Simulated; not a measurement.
## Fe: how the result moves with the method

The cell: Fe in a typed cell, space group Im-3m, 1 atom, 12.03 Å³ an atom.

Lattice vectors (Å):
```
-1.4433  1.4433  1.4433
 1.4433 -1.4433  1.4433
 1.4433  1.4433 -1.4433
```

```csv
atom,x,y,z (fractional)
Fe1,0.0000,0.0000,0.0000
```

Method: PBE, scalar-relativistic, point nuclei, basis target 0.25 meV an atom; all-electron full-potential LAPW. Sampling: 12×12×12 Γ-centred k-points, Fermi–Dirac smearing of 0.0612 eV. No spin polarisation. The k mesh is on the coarse side. No moments are allowed, though the real material may carry them. Sphere radii are typed in some runs and not in others. Atoms are numbered as listed.

(1) What stress does this run give?

(2) Switch to Dirac core shells (Fe 2p) and a basis target of 0.025 meV, geometry and mesh held. What moves?

(3) Switch to no relativity and a basis target of 0.025 meV, geometry and mesh held. What moves?

Answers

(1) 
All forces vanish by symmetry or stay under 0.004 eV/Å.

Pressure -26.50 GPa; stress xx yy zz yz xz xy (GPa, compression positive): -26.50 -26.50 -26.50 0.00 0.00 0.00.

(2) The pressure stays at -26.50 GPa.

(3) The pressure goes from -26.50 to -23.33 GPa (+3.17).

Cost: 3 timed runs behind this (PBE single point) took 5 to 11 s of wall time each, on one thread (processor not recorded). Launch command: `dft run in.yaml --backend cpu --pin off --plain --threads 1 --events-out e.ndjson --runs-dir o`. The hosts were shared with other jobs. The program was a development build.
